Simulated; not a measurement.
Task: Each is relaxed and computed with PBEsol in a plane-wave PAW code. Which is the only metal?
A. BeS, NiAs type
B. NaCl, NiAs type
C. GaSb, NiAs type
D. GaAs, P4_2/mnm (Ga on 4g, As on 4f)

Result: C, GaSb, NiAs type. GaSb: metal; BeS: gap 1.39 eV (indirect); GaAs: gap 0.48 eV; NaCl: gap 4.39 eV (direct). Typed or built starts, not in the databases checked: GaSb, NiAs type; GaAs, P4_2/mnm (Ga on 4g, As on 4f). Not the usual ambient phase: GaSb, NiAs type; BeS, NiAs type; GaAs, P4_2/mnm (Ga on 4g, As on 4f); NaCl, NiAs type. Unstable at this level: BeS, NiAs type. All cells were relaxed under the symmetry of their starts (and spin orders); stability against distortions was not tested throughout. Scalar-relativistic: spin–orbit coupling is off unless named, which matters more the heavier the elements.

Potentials: the earlier of the program's two PAW sets. The files were generated under PBE; for other functionals the program regenerates the frozen cores, and for LDA and PBEsol the local potential too.
